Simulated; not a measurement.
Trial structure of GePd₅, not yet relaxed:

```
Ge Pd
1.0
    -3.26923    3.26923    2.36763
     3.26923   -3.26923    2.36763
     3.26923    3.26923   -2.36763
Ge Pd
1 5
Direct
  0.50000 0.50000 0.00000
  0.77250 0.77250 0.54499
  0.22750 0.22750 0.45501
  0.77250 0.22750 0.00000
  0.22750 0.77250 0.00000
  0.00000 0.00000 0.00000
```

All numbers below come from an electronic-structure code, DFT PBE, scalar-relativistic, plane waves, PAW. Plane waves to 420 eV, a k mesh through Γ of 4×4×4 on the computed 6-atom cell and Gaussian smearing (0.10 eV); no spin polarisation.

Energies over the elements count from the elements' standard structures at the same level, with no fitted energy shifts.

**Question.** What does a single point on this coarse mesh give?

**Answer.** The pressure is 57.4 GPa (the mean over three directions, positive in compression), the largest force is 8.28 eV/Å, and the energy is +1.75 eV/atom against the elements. The shortest distance is 2.10 Å.

**Question.** How much does it gain on relaxing, and where does it end?

**Answer.** Relaxing gains about 1.3 eV/atom (the start's value is from the coarse mesh, so the gain is rough) in 12 ionic steps and ends at +0.47 eV/atom on the finer mesh. The symmetry stays I4/mmm (No. 139). The volume per atom grows by 27.7 %, from 16.9 to 21.5 Å³. The shortest distance goes from 2.10 Å (Pd–Pd) to 2.31 Å (Ge–Pd). Conventional cell: a = 7.036 Å, c = 5.222 Å. Ge has 4 Pd at 2.31 Å and 2 Pd at 2.61 Å; Pd on a site of symmetry m2m is surrounded by 1 Ge at 2.31 Å and 3 Pd at 2.63–2.66 Å; around Pd on a site of symmetry 4/mmm lie 2 Ge at 2.61 Å and 4 Pd at 2.66 Å.

The last run used a 10×10×10 mesh for its 6-atom cell and Gaussian smearing of 0.10 eV. The relaxation can't lower the symmetry of the start. Symmetry constrained the relaxation, so the result can be a saddle point. Another cell of GePd5 relaxed alike, in P4/mmm, lies 0.47 eV/atom lower, so this cell isn't the stable form at this level.

Wall time of the runs with 6 atoms in the input, where recorded: PBE single point (2 runs), 4.7 to 28 s each; PBE cell relaxation (3 runs), 46 s to 2.8 min each. They ran on one thread of Arm Neoverse V2. Launch command: `dft run input.yaml --threads 1 --pin off --max-ram 2560MiB --backend cpu --events-out ev --progress --plain --runs-dir out`. The times give a sense of scale, and aren't a controlled comparison. The hosts were shared with other jobs. The program was a development build.
